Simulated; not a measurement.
ZnS (rock salt), relaxed with PBE (plane waves, PAW): a = b = c = 5.104 Å, α = β = γ = 90.00°.

- gap (eV): none
- B₀ by P(V) fit (GPa): 86.1

Problem. The same phase is relaxed and computed with HSE06 in the same code. What are the cell and these values now?

Solution. a = b = c = 5.078 Å, α = β = γ = 90.00°.

- gap (eV) = 0.72
- B₀ by P(V) fit (GPa) = 95.3

Not the usual ambient phase: ZnS, rock salt. All cells were relaxed under the symmetry of their starts (and spin orders); stability against distortions was not tested throughout.

Potentials: the later of the program's two PAW sets.

The program is a plane-wave DFT code.
